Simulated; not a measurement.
An unnamed-code run. Input:

Unnamed-code input:
```yaml
crystal:
  lattice:
    - [-3.2911855403, 3.2911855403, 2.9860418734]
    - [3.2911855403, -3.2911855403, 2.9860418734]
    - [3.2911855403, 3.2911855403, -2.9860418734]
  atoms:
    - { symbol: Hf, position: [0.0, 0.0, 0.0] }
    - { symbol: Hf, position: [0.75, 0.25, 0.5] }
    - { symbol: Si, position: [0.25, 0.75, 0.5] }
    - { symbol: Si, position: [0.5, 0.5, 0.0] }
    - { symbol: O, position: [0.1352508918, 0.3198769328, 0.815373959] }
    - { symbol: O, position: [0.0698769328, 0.7545029738, 0.684626041] }
    - { symbol: O, position: [0.5045029738, 0.3198769328, 0.184626041] }
    - { symbol: O, position: [0.0698769328, 0.3852508918, 0.315373959] }
    - { symbol: O, position: [0.6147491082, 0.9301230672, 0.684626041] }
    - { symbol: O, position: [0.6801230672, 0.8647491082, 0.184626041] }
    - { symbol: O, position: [0.2454970262, 0.9301230672, 0.315373959] }
    - { symbol: O, position: [0.6801230672, 0.4954970262, 0.815373959] }
kpoints:
  mp_grid: { grid: [6, 6, 6] }
hamiltonian:
  xc: r2scan
  pseudopotentials: { paw: { folder: ./paw }, kind: paw }
scf:
  occupations: { method: gaussian, width: 0.01 }
relax:
  f_tol: 0.01
  max_steps: 60
  cell: { stress_tol: 0.03 }
output: { eigenvalues: true }
```

Output (shortened):

```
Relaxation: its limit of steps is 60 (relax.max_steps)
Pseudopotentials: kind: paw
Pseudopotential: Hf, paw, valence charge 26
Pseudopotential: Si, paw, valence charge 4
Pseudopotential: O, paw, valence charge 6
Functional definition: r2SCAN
Crystal: 12 atoms, lattice volume = 129.378 Å³
Basis set: ecut = 500 eV, 3259 PW (Γ), exchange–correlation on 180×180×180 points (64 copies of the dense FFT grid, shifted against one another)
Bands: 66, of which v1, the nominal top of the filled ones, is band 54 counted from 1 (53 counted from 0)
Symmetry: 16 space group operations
Space group: I41/amd (ITA 141), of the structure as read, at distance tolerance 5.1e-5 Å
k-points: 30 of 216
PAW frozen core: Hf, regenerated for the run's functional
PAW frozen core: Si, regenerated for the run's functional
PAW frozen core: O, regenerated for the run's functional
Initial density: superposition of atomic densities (chi_scale 0.1, normalization cell, long waves kept (reshape's long-wave potential 0.03 eV rms))
Initial wavefunctions: pseudopotential atomic-orbital guess
Eigensolver: davidson
Functional: x = r2scan, c = r2scan; τ floored in thin density (d = 2e-4 eV/Å³)
all-band conjugate gradients solve this SCF's bands
SCF 1 converged in 10 iterations: F = -37314.991081 eV  dr2 = 8.34e-9
relax step   1: F+E_penalty+E_count = -37314.99108141 eV  Δ(F+E_penalty+E_count) = +0.000e0 eV  max|allowed force component| = 1.312e-3 eV/Å  Δτ_max = 0.0000 Å  P = -0.010 GPa  Ω = 129.378 Å³  (10 SCF iters, dr2 threshold 1.00e-7 eV, accepted)
Crystal: 12 atoms, lattice volume = 129.378 Å³
Initial density: handed on by an earlier stage of this run
Initial wavefunctions: pseudopotential atomic-orbital guess (no wavefunctions were taken with the density)
SCF 2 converged in 5 iterations: F = -37314.991081 eV  dr2 = 2.67e-11
relax step   2: F+E_penalty+E_count = -37314.99108142 eV  Δ(F+E_penalty+E_count) = -6.752e-9 eV  max|allowed force component| = 1.316e-3 eV/Å  Δτ_max = 0.0000 Å  P = -0.010 GPa  Ω = 129.378 Å³  stress off target by 1.52e-2 GPa  SCF on the basis re-selected at …
SCF converged after 5 iterations
Stability not checked: this state was not tested for a lower state beside it, because too few of the mixer's solves of this state at the end of the SCF gave a …
Free energy (F): -37314.991081 eV
Harris-Foulkes:  -37314.991081 eV  (|F-HF|=7.28e-12)
Internal energy: -37314.991081 eV  (E = F + TS)
E sigma→0 (E₀):  -37314.991081 eV
Fermi energy:    11.955539 eV
--- Per-component energies (eV) ---
  E_band       = -364.630363
  E_kinetic    = 2272.507245
  E_local      = -18458.108552  (includes V_loc(G=0)·N_el)
  E_nonlocal   = 579.586069
  E_hartree    = 8574.072384
  E_xc         = -1183.671883
  E_vxc        = -1490.151447  (∫ρ·V_xc dr)
  E_paw        = -17805.000005  (= ΣΔE_a)
  E_vpaw       = -501.988025  (= ΣTr[D̂ρ^β])
  E_aug_tail   = 0.002377  (compensation charges beyond the density's cutoff)
  E_vtau       = 85.377093  (kinetic-family band-sum trace: ∫τ·v_τ [+ j·A + Jᵃ·Aᵃ] dr)
  E_ewald      = -11294.613430
  E_core_change = 0.234713  (= ΣΔE_core)
  E_smearing   =  0.000000  (= −TS)
  E_closure    = 0.000000  (closes the sum)
  Σ components = -37314.991081   (vs F -37314.991081, Δ=0.00e0)
--- Forces (eV/Å), atoms counted from 1 ---
  atom   1  Hf     0.00000000     0.00000000     0.00000000
  atom   2  Hf     0.00000000     0.00000000     0.00000000
  atom   3  Si     0.00000000     0.00000000     0.00000000
  atom   4  Si     0.00000000     0.00000000     0.00000000
  atom   5  O      0.00000000     0.00131625    -0.00012690
  atom   6  O     -0.00131625     0.00000000    -0.00012690
  atom   7  O      0.00000000    -0.00131625    -0.00012690
  atom   8  O      0.00131625     0.00000000    -0.00012690
  atom   9  O      0.00000000    -0.00131625     0.00012690
  atom  10  O     -0.00131625     0.00000000     0.00012690
  atom  11  O      0.00000000     0.00131625     0.00012690
  atom  12  O      0.00131625     0.00000000     0.00012690
  max |Σ_I F_I| component: 4.99e-18 eV/Å
--- Stress (GPa, compression-positive) ---
       -0.015250       0.000000       0.000000
        0.000000      -0.015250       0.000000
        0.000000       0.000000       0.001260
  P = ⅓ Tr σ = -0.0097 GPa (-0.097 kbar)
  The stress holds the Pulay correction. Without it, at fixed plane waves, as pw.x and ABINIT print it: P = -0.1324 GPa
  The stress includes an estimate of the error left by incomplete SCF convergence (largest component -0.0001 GPa).
--- Band table (eV; the first three rows and the last of 30) ---
  k-point 0: bands = ["-53.0378", "-53.0290", "-21.1280", "-21.1280", "-21.0615", "-21.0424", "-20.9408", "-20.9408", "-11.1944", "-10.1647", "-9.3870", "-9.2645", "-8.7986", "-8.7986", "-8.7292", "-8.7292", "-1.3800", "-1.3754", "-1.3716", "-1.3716", …
  k-point 1: bands = ["-53.0372", "-53.0296", "-21.1368", "-21.1165", "-21.0597", "-21.0388", "-20.9545", "-20.9373", "-11.0955", "-10.1769", "-9.3470", "-9.2415", "-8.8531", "-8.8326", "-8.8219", "-8.7713", "-1.3822", "-1.3757", "-1.3737", "-1.3685", …
  k-point 2: bands = ["-53.0356", "-53.0312", "-21.1403", "-21.0946", "-21.0845", "-20.9975", "-20.9911", "-20.9401", "-10.8303", "-10.2604", "-9.2406", "-9.1793", "-8.9994", "-8.9756", "-8.9172", "-8.8814", "-1.3830", "-1.3828", "-1.3714", "-1.3697", …
  k-point 29: bands = ["-53.0334", "-53.0334", "-21.1414", "-21.1414", "-21.0533", "-21.0533", "-20.9294", "-20.9294", "-10.6245", "-10.6245", "-9.4169", "-9.4169", "-8.8372", "-8.8372", "-8.7047", "-8.7047", "-1.3762", "-1.3762", "-1.3728", "-1.3728", …
  band table: 66 of 66 bands, residual norms ≤ 1.0e-3 eV
--- Relaxed structure (1 steps of the walk, 1 accepted, 1 SCFs on fresh bases) ---
  F+E_penalty+E_count = -37314.99108142 eV   max|allowed force component| = 1.316e-3 eV/Å   (the final SCF, on the basis selected at the relaxed cell)
to start a new deck from the relaxed geometry:
  cell:  # Å, volume = 129.3781 Å³
    - [-3.2911855403, 3.2911855403, 2.9860418734]
    - [3.2911855403, -3.2911855403, 2.9860418734]
    - [3.2911855403, 3.2911855403, -2.9860418734]
  atoms:
    - { symbol: Hf, position: [0.0, 0.0, 0.0] }
    - { symbol: Hf, position: [0.75, 0.24999999999999997, 0.49999999999999994] }
    - { symbol: Si, position: [0.24999999999999997, 0.75, 0.49999999999999994] }
    - { symbol: Si, position: [0.5, 0.5, 0.0] }
    - { symbol: O, position: [0.13525089180000005, 0.3198769328, 0.815373959] }
    - { symbol: O, position: [0.06987693279999994, 0.7545029738, 0.684626041] }
    - { symbol: O, position: [0.5045029738, 0.31987693279999996, 0.184626041] }
    - { symbol: O, position: [0.06987693279999999, 0.38525089180000005, 0.315373959] }
    - { symbol: O, position: [0.6147491081999998, 0.9301230672, 0.684626041] }
    - { symbol: O, position: [0.6801230671999999, 0.8647491081999998, 0.184626041] }
    - { symbol: O, position: [0.2454970261999999, 0.9301230672, 0.3153739589999999] }
    - { symbol: O, position: [0.6801230672, 0.49549702620000013, 0.815373959] }
```

Cost: about 100 core-seconds (a rough figure) on shared cores.

Space group I4_1/amd. Symmetry was held in the r²SCAN relaxation. The run is not spin-polarised. Spin–orbit coupling is left out wherever it is not named.

Potentials: the earlier of the program's two PAW sets. The files were generated under PBE; for other functionals the program regenerates the frozen cores, and for LDA and PBEsol the local potential too.

The unnamed code is a plane-wave DFT program.
